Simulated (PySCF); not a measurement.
A molecule, at a symmetric geometry that is not an energy minimum, has these computed properties:

- highest occupied level (PBE/def2-TZVPD, PySCF; gas phase, geometry B3LYP-D3(BJ)/def2-TZVP) = -6.77 eV
- orbital gap (PBE/def2-TZVPD, PySCF; gas phase, geometry B3LYP-D3(BJ)/def2-TZVP) = 0.67 eV
- dipole moment (PBE/def2-TZVPD, PySCF; gas phase, geometry B3LYP-D3(BJ)/def2-TZVP) = 0.88 D
- mean static polarisability (ωB97X/def2-TZVPD, PySCF; gas phase, geometry B3LYP-D3(BJ)/def2-TZVP) = 49.8 bohr³
- highest occupied level (ωB97X/def2-TZVPD, PySCF; gas phase, geometry B3LYP-D3(BJ)/def2-TZVP) = -10.39 eV
- mean static polarisability (PBE/def2-TZVPD, PySCF; gas phase, geometry B3LYP-D3(BJ)/def2-TZVP) = 51.8 bohr³
- orbital gap (ωB97X/def2-TZVPD, PySCF; gas phase, geometry B3LYP-D3(BJ)/def2-TZVP) = 8.14 eV
- dipole moment (ωB97X/def2-TZVPD, PySCF; gas phase, geometry B3LYP-D3(BJ)/def2-TZVP) = 1.10 D

Problem. To which candidate do these values belong?
A) HMoO3+ (SMILES [O]=[Mo+](=[O])[OH])
B) F2Si+ (connectivity F[Si]F, charge +1, multiplicity 2)
C) ClMoO2 (SMILES [O]=[Mo](=[O])[Cl], multiplicity 2)
D) H5FMo (SMILES [F][MoH5])

Solution. D, H5FMo (SMILES [F][MoH5]), here in a C4v structure that is not a minimum, so the values, the small PBE gap among them, are not those of the relaxed molecule. The others differ: HMoO3+ (SMILES [O]=[Mo+](=[O])[OH]) has orbital gap 2.70 eV (PBE/def2-TZVPD, PySCF; gas phase, geometry PBE0-D3(BJ)/def2-SVP) and highest occupied level -14.07 eV (PBE/def2-TZVPD, PySCF; gas phase, geometry PBE0-D3(BJ)/def2-SVP); F2Si+ (connectivity F[Si]F, charge +1, multiplicity 2) has mean static polarisability 19.9 bohr³ (PBE/def2-TZVPD, PySCF; gas phase, geometry r2SCAN-D4/def2-TZVP) and mean static polarisability 19.1 bohr³ (ωB97X/def2-TZVPD, PySCF); ClMoO2 (SMILES [O]=[Mo](=[O])[Cl], multiplicity 2), in a planar geometry that is not a minimum either, has dipole moment 1.17 D (PBE/def2-TZVPD, PySCF; gas phase, geometry r2SCAN-D4/def2-SVP) and mean static polarisability 60.9 bohr³ (PBE/def2-TZVPD, PySCF; gas phase, geometry r2SCAN-D4/def2-SVP).
